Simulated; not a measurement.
The relaxed structure here is a generated cell of La: the first start was made by placing the elements on the sites of a structure type, and the end was not matched to a known phase here, so it may be hypothetical. Known forms of La include space group No. 194.

A relaxed structure of La. All values below come from r2SCAN (plane waves to 500 eV, PAW, scalar-relativistic).

```xyz
2
Lattice="3.2357 -1.8811 0.0000 3.2357 1.8811 0.0000 -2.0988 0.0000 6.0530" Properties=species:S:1:pos:R:3 pbc="T T T"
La     3.1352     0.0000     4.5399
La     1.2375     0.0000     1.5131
```

Q: Determine the symmetry and give the standard cell with its independent sites.

A: Space group C2/m (No. 12); a = 6.4714 Å, b = 3.7623 Å, c = 6.4065 Å, α = γ = 90.00°, β = 109.12°

```tsv
atom	site	symmetry	x	y	z
La	4i	m	0.2723	0.0000	0.2500
```

Q: Give the shortest distances between elements (the closest pairs, up to four, under 3.6 Å).

A: La–La 3.57 Å.

| Item | Result |
|---|---|
| Volume per atom | 36.84 Å³ |
| Density | 6.26 g/cm³ |
| Band gap | zero (metallic) |
| Density of states at the Fermi level | about 1.7 states/eV/atom (0.05 eV Fermi–Dirac broadening, 15×15×8 k-mesh) |

No spin polarisation in the result.

The run could not lose the symmetry of its start; a randomly shaken copy of 4 atoms returns to this structure.
